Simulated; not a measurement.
Data:

Rb2PdF6:
```
CELL_PARAMETERS angstrom
      0.00000     4.11815     4.11815
      4.11815     0.00000     4.11815
      4.11815     4.11815     0.00000
ATOMIC_POSITIONS crystal
  Rb 0.75000 0.75000 0.75000
  Rb 0.25000 0.25000 0.25000
  Pd 0.00000 0.00000 0.00000
  F  0.76961 0.76961 0.23039
  F  0.23039 0.23039 0.76961
  F  0.23039 0.76961 0.76961
  F  0.76961 0.23039 0.23039
  F  0.76961 0.23039 0.76961
  F  0.23039 0.76961 0.23039
```

This is the LDA-relaxed structure.

All from DFT-LDA with PAW potentials, unless another level is named. Estimate the static dielectric constant ε0 (ions relaxed, cell fixed).

4.91.

And the electronic dielectric constant ε∞ (DFPT)?

2.50.

Next, the Born charges (a third of the trace)?

Rb +1.26, Pd +2.37, F -0.81 e.

Space group Fm-3m. The first step of the workflow began from a Materials Project structure, measured or hypothetical; the Crystallography Open Database files this formula in space group No. 225, but the cells were not matched. Its standing as an ambient phase is unchecked. Symmetry was held in the LDA relaxation; phonons on a q-mesh show no instability. The run is not spin-polarised. Spin–orbit coupling is left out wherever it is not named.

Potentials: the later of the program's two PAW sets.
